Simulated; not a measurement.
Ca3AsN:
```yaml
crystal:
  lattice:
    - [4.64399, 0.00000, 0.00000]
    - [0.00000, 4.64399, 0.00000]
    - [0.00000, 0.00000, 4.64399]
  atoms:
    - { symbol: Ca, position: [0.50000, 0.50000, 0.00000] }
    - { symbol: Ca, position: [0.00000, 0.50000, 0.50000] }
    - { symbol: Ca, position: [0.50000, 0.00000, 0.50000] }
    - { symbol: As, position: [0.00000, 0.00000, 0.00000] }
    - { symbol: N, position: [0.50000, 0.50000, 0.50000] }
```

Relaxed with LDA. Special points in fractions of this cell's reciprocal vectors: Γ (0.000, 0.000, 0.000); X (0.000, 0.500, 0.000); M (0.500, 0.500, 0.000); R (0.500, 0.500, 0.500).

Q: List the band energies nearest the valence-band maximum at these points for DFT-LDA with PAW potentials.

A: In eV from the valence-band maximum; about four levels below and three above (degenerate sets whole), none deeper than 8.9 eV; points with the same levels are listed once.

```
k                                below           above
-  -----------------------------------  --------------
Γ     -1.31 -1.31 -1.31 0.00 0.00 0.00  0.54 0.54 1.34
X              -1.33 -1.33 -1.07 -1.07  1.74 2.12 2.37
M              -1.71 -1.71 -1.53 -1.39  2.77 3.03 3.03
R  -2.97 -2.97 -2.97 -1.88 -1.88 -1.88  2.34 2.34 2.34
```

Space group Pm-3m (anti-perovskite). The first step of the workflow began from a Materials Project structure, measured or hypothetical; the Crystallography Open Database copy checked does not list it. COD files the formula under space group No. 62, so this cell is another polymorph or a model. Its standing as an ambient phase is unchecked. The LDA relaxation kept the symmetry of its start. At this level the phase is dynamically unstable (imaginary phonons). Scalar-relativistic: spin–orbit coupling is off unless named, which matters more the heavier the elements.

Potentials: the later of the program's two PAW sets.
